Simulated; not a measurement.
Ni:
```
Ni
1.0
   -1.38342     1.38342     1.38342
    1.38342    -1.38342     1.38342
    1.38342     1.38342    -1.38342
Ni
1
Direct
  0.00000   0.00000   0.00000
```
The run started spin-polarised and ended ferromagnetic.

Relaxed with r²SCAN.

Map the electron localisation function on the plane through (0.000, 0.000, 0.000) spanned by u = [1, 1, 0] and v = [1, -1, 0] in lattice vectors, from plane-wave PAW r²SCAN.

x is the fraction of u, y of v (the angle between them is 90°; rows are the nearest grid lines); atoms in the plane: Ni at (0.00, 0.00), Ni at (0.50, 0.50).
```
y \ x  0.000  0.0625  0.188  0.250  0.375  0.438  0.562  0.625  0.750  0.812  0.938   1.00
-----  -----  ------  -----  -----  -----  -----  -----  -----  -----  -----  -----  -----
1.00   0.989   0.972  0.461  0.253  0.165  0.220  0.220  0.165  0.253  0.461  0.972  0.989
0.900  0.732   0.647  0.255  0.184  0.186  0.256  0.256  0.186  0.184  0.255  0.647  0.732
0.850  0.328   0.293  0.179  0.161  0.229  0.277  0.277  0.229  0.161  0.179  0.293  0.328
0.750  0.155   0.160  0.212  0.232  0.178  0.160  0.160  0.178  0.232  0.212  0.160  0.155
0.700  0.217   0.227  0.226  0.189  0.165  0.175  0.175  0.165  0.189  0.226  0.227  0.217
0.600  0.292   0.256  0.160  0.184  0.429  0.647  0.647  0.429  0.184  0.160  0.256  0.292
0.550  0.276   0.230  0.173  0.229  0.723  0.927  0.927  0.723  0.229  0.173  0.230  0.276
0.450  0.276   0.230  0.173  0.229  0.723  0.927  0.927  0.723  0.229  0.173  0.230  0.276
0.400  0.292   0.256  0.160  0.184  0.429  0.647  0.647  0.429  0.184  0.160  0.256  0.292
0.300  0.217   0.227  0.226  0.189  0.165  0.175  0.175  0.165  0.189  0.226  0.227  0.217
0.250  0.155   0.160  0.212  0.232  0.178  0.160  0.160  0.178  0.232  0.212  0.160  0.155
0.150  0.328   0.293  0.179  0.161  0.229  0.277  0.277  0.229  0.161  0.179  0.293  0.328
0.100  0.732   0.647  0.255  0.184  0.186  0.256  0.256  0.186  0.184  0.255  0.647  0.732
0.000  0.989   0.972  0.461  0.253  0.165  0.220  0.220  0.165  0.253  0.461  0.972  0.989
```

The density is the valence pseudo-density with augmentation charge, so density and ELF within about 1 Å of a nucleus are not all-electron values.

Space group Im-3m (bcc (W type)). The first step of the workflow began from a Materials Project structure, measured or hypothetical; the Crystallography Open Database copy checked does not list it. It is not the phase usual at ambient conditions (space group No. 225). The cell was relaxed with r²SCAN under the symmetry of its start. At this level the phase is mechanically unstable. Magnetic state: ferromagnetic, chosen from 3 collinear starts compared on coarse meshes (ties went to the first, and starts can fall back to one state), not a proven ground state. Other orbital occupations within this spin state were not tried. For itinerant 3d metals, meta-GGAs of the SCAN family and hybrids are commonly reported to give too large moments.

Potentials: the earlier of the program's two PAW sets. The files were generated under PBE; for other functionals the program regenerates the frozen cores, and for LDA and PBEsol the local potential too.
